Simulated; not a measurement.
YAs₄Si₂:
```xyz
7
Lattice="3.7865 0.0000 0.0000 -1.8933 3.2792 0.0000 0.0000 0.0000 47.0000" Properties=species:S:1:pos:R:3 pbc="T T F"
As     0.0000     2.1862    18.4085
Si     1.8933     1.0931    19.4419
As     1.8933     1.0931    21.7385
Y      0.0000     0.0000    23.5000
As     0.0000     2.1862    25.2615
Si     0.0000     2.1862    27.5581
As     1.8933     1.0931    28.5915
```
The layer is periodic in x and y and isolated along z.

Relaxed with r²SCAN+D4.

Question: All from r²SCAN+D4 in a plane-wave PAW code, unless another level is named. Give the electronic character.

Answer: metallic.

Question: And the gap with spin–orbit coupling?

Answer: none.

Question: Predict the work function.

Answer: 5.32 eV.

Space group P-3m1 (MA2Z4 (octahedral core, outer Z over the far inner Z)-type). The layer was typed in or built on a layer type; whether it exists free-standing was not checked. The cell was relaxed with r²SCAN+D4 under the symmetry of its start; its stability against distortions is not shown here. The workflow began spin-polarised and lost its moments. Scalar-relativistic: spin–orbit coupling is off unless named, which matters more the heavier the elements.

Potentials: the later of the program's two PAW sets.
